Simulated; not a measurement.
The relaxed structure here is a generated cell of GaCo: the first start was made by placing the elements on the sites of a structure type, and the end was not matched to a known phase here, so it may be hypothetical.

A relaxed cell of GaCo (P-6m2 (No. 187)), relaxed on a k-mesh at least as fine as the one used below. All values below come from PBE (plane waves to 420 eV, PAW, scalar-relativistic). Γ-centred k-mesh 7×13×9 on the run's cell (coarser than for final values), Fermi–Dirac smearing 0.05 eV.

```xyz
4
Lattice="5.5539 0.0000 0.0000 -1.3885 2.4049 0.0000 0.0000 0.0000 3.7868" Properties=species:S:1:pos:R:3 pbc="T T T"
Ga     0.0000     0.0000     0.0000
Ga     2.7769     0.0000     0.0000
Co     1.3885     0.8016     1.8934
Co     4.1654     0.8016     1.8934
```
Spin-polarised start, with parallel moments on Co.

The atoms are displaced by (Å):

| atom | ux | uy | uz |
|---|---|---|---|
| Ga1 | -0.016 | -0.069 | 0.073 |
| Ga2 | -0.019 | 0.143 | -0.044 |
| Co3 | -0.052 | -0.136 | 0.159 |
| Co4 | -0.012 | -0.050 | 0.029 |

Question: What forces (eV/Å) and pressure result?

Answer: 
```json
[
 {"atom": "Ga1", "Fx": "0.28", "Fy": "0.38", "Fz": "0.12"},
 {"atom": "Ga2", "Fx": "-0.16", "Fy": "-1.00", "Fz": "1.52"},
 {"atom": "Co3", "Fx": "-0.27", "Fy": "0.69", "Fz": "-1.53"},
 {"atom": "Co4", "Fx": "0.14", "Fy": "-0.07", "Fz": "-0.11"}
]
```

Pressure +3.1 GPa.

Question: Estimate the energy cost of the displacement in the harmonic approximation and compare with the calculation.

Answer: For a harmonic well ΔE = −½ Σ F·u = 0.276 eV a cell, or 69 meV/atom. The calculated energy relative to the undisplaced cell is +0.07 eV/atom, so the harmonic estimate holds well.

Spin state reached: ferromagnetic (net 0.36 μB/atom), from parallel starting moments; other spin orders were not run from this start.

The run that gave the undisplaced cell could not lose the symmetry of its start; a randomly shaken copy of 4 atoms returns to this structure.
